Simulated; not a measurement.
ScOF in space group P4/nmm (No. 129; Sc on 2c, O on 2b, F on 2a) under volume change, r²SCAN in a plane-wave PAW code, shape and atoms relaxed at each volume.

```tsv
V (Å³/atom)	E − E(relaxed) (meV/atom)	P (GPa)	gap on the k-mesh (eV)
10.008	…	…	…
10.338	…	…	…
10.668	5.3	5.28	4.98
10.998	0.0	0.01	4.92
11.328	4.7	-4.50	4.87
11.657	18.1	-8.34	4.81
11.987	38.7	-11.62	4.75
```

Task: Fill in the missing entries.

Result: 
- 10.008, E − E(relaxed) (meV/atom): 53.3
- 10.008, P (GPa): 18.74
- 10.008, gap on the k-mesh (eV): 5.09
- 10.338, E − E(relaxed) (meV/atom): 22.4
- 10.338, P (GPa): 11.47
- 10.338, gap on the k-mesh (eV): 5.04

Task: What does a third-order Birch–Murnaghan fit give for V₀, B₀ and B′?

Result: V₀ = 11.00 Å³/atom, B₀ = 162 GPa, B′ = 4.3.

Task: How does the gap respond to pressure near equilibrium?

Result: dE_g/d ln V ≈ -1.9 eV, so dE_g/dP = −(dE_g/d ln V)/B₀ ≈ 12 meV/GPa (for the gap sampled on this mesh).

The workflow started from a Materials Project entry (that database holds measured and hypothetical structures alike); the Crystallography Open Database copy checked does not list it. Its standing as an ambient phase is unchecked. The r²SCAN relaxation kept the symmetry of its start; whether a distortion lowers the energy is not shown. The run is not spin-polarised.

Potentials: the later of the program's two PAW sets.
